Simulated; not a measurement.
As₂Pt:
```
CELL_PARAMETERS angstrom
      6.00938     0.00000     0.00000
      0.00000     6.00938     0.00000
      0.00000     0.00000     6.00938
ATOMIC_POSITIONS crystal
  Pt 0.00000 0.00000 0.00000
  Pt 0.50000 0.00000 0.50000
  Pt 0.50000 0.50000 0.00000
  Pt 0.00000 0.50000 0.50000
  As 0.38395 0.38395 0.38395
  As 0.11605 0.61605 0.88395
  As 0.88395 0.11605 0.61605
  As 0.61605 0.88395 0.11605
  As 0.61605 0.61605 0.61605
  As 0.88395 0.38395 0.11605
  As 0.11605 0.88395 0.38395
  As 0.38395 0.11605 0.88395
```

Relaxed with r²SCAN.

Task: Map the electron localisation function on the plane through (0.000, 0.000, 0.000) spanned by u = [1, 0, 0] and v = [0, 1, 1] in lattice vectors, from plane-wave PAW r²SCAN.

Result: x is the fraction of u, y of v (the angle between them is 90°; rows are the nearest grid lines); atoms in the plane: Pt at (0.00, 0.00), Pt at (0.00, 0.50), As at (0.38, 0.38), As at (0.62, 0.62).
```
|#%%#+--+****#%@@@%#****+--+#%%#|
|%%#*=--=+++**#%@%#*****+--=*%%%|
|#**=----===++*###*++++==--=+*##|
|------::......:::.......::-----|
|=+***+=:                  .:--=|
|=+***+=-.     ..:----:.     .-=|
|=+***+=-.    .:=+***+=-.    .:=|
|=+***+=:.   .=**######*+=:..:-=|
|--==+=-:    :+**+:..-+###+=----|
|+=----:.   .-+**=.:::=#%%+--=++|
|#*++=-::...:=*##+-::-*%%#=-=*##|
|%%%#+--==++*#%@@%##*##%#=-=*#%%|
|%%#*=-=#%##*##%@@%#*++==--+#%%%|
|##*=-=#%%*-::-+##*=:...::-=++*#|
|++=--+%%#=:::.=**+-.   .:----=+|
|----=+###+-..:+**+:    :-=+==--|
|=-:..:=+*######**=.   .:=+***+=|
|=:.    .-=+***+=:.    .-=+***+=|
|=-.     .:----:..     .-=+***+=|
|=--:.                  :=+***+=|
|-----::.......:::......::------|
|##*+=--==++++*###*++===----=**#|
|%%%*=--+*****#%@%#**+++=--=*#%%|
|#%%#+--+****#%@@@%#****+--+#%%#|
```
Scale: ten equal steps from 0.036 (start of ' ') to 0.813 (end of '@'), in the order ' .:-=+*#%@'; x runs from 0.000 to 1.00, y from 0.000 (bottom) to 1.00 (top).

The density is the valence pseudo-density with augmentation charge, so density and ELF within about 1 Å of a nucleus are not all-electron values.

Space group Pa-3. The cell was relaxed with r²SCAN under the symmetry of its start. No spin polarisation was allowed. Spin–orbit coupling is left out wherever it is not named.

Potentials: the later of the program's two PAW sets.
